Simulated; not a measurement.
**How far is this Cd₂Se from the hull?**

All numbers below come from an electronic-structure code, DFT PBE, scalar-relativistic, plane waves, PAW. Settings: cutoff 420 eV, Γ-centred meshes spaced at most about 0.3 Å⁻¹, and about 0.25 Å⁻¹ or finer for metals (2π included), Gaussian smearing. No spin polarisation.

The zero of energy is the elements' standard structures at the same level; no fitted shifts are applied.

Temperature and zero-point effects are left out. The reference form of Se is held partly by dispersion forces, which this level lacks.

The competitors are the elements and 2 reference phases of this chemical system (from databases or known types: CdSe, CdSe2), relaxed at the same level; other known phases may be missing.

The candidate was reached from: Al2Pd type (Fm-3m).

```xyz
3
Lattice="0.0000 3.4592 3.4592 3.4592 0.0000 3.4592 3.4592 3.4592 0.0000" Properties=species:S:1:pos:R:3 pbc="T T T"
Cd    1.7296    1.7296    1.7296
Cd    5.1888    5.1888    5.1888
Se    0.0000    0.0000    0.0000
```

**Question.** Is it stable, and against what?

**Answer.** Not stable. Its formation energy is -0.049 eV/atom. The lowest competing mixture at this composition is this:

| phase | space group | source | share of atoms | ΔE_f (eV/atom) |
| --- | --- | --- | --- | --- |
| Cd | - | element | 0.3333 | -0.0060 |
| CdSe | F-43m (No. 216) | Materials Project | 0.6667 | -0.633 |

The lowest database cell of Cd (-0.0060) lies slightly below the reference, hence the non-zero entry.

The mixture lies at -0.424 eV/atom, and the candidate lies 0.38 eV/atom above it. The candidate matches no cell in the subsets of the Crystallography Open Database and the Materials Project at hand. A phase this far over the hull is unlikely to be made. It has the anti-fluorite type.
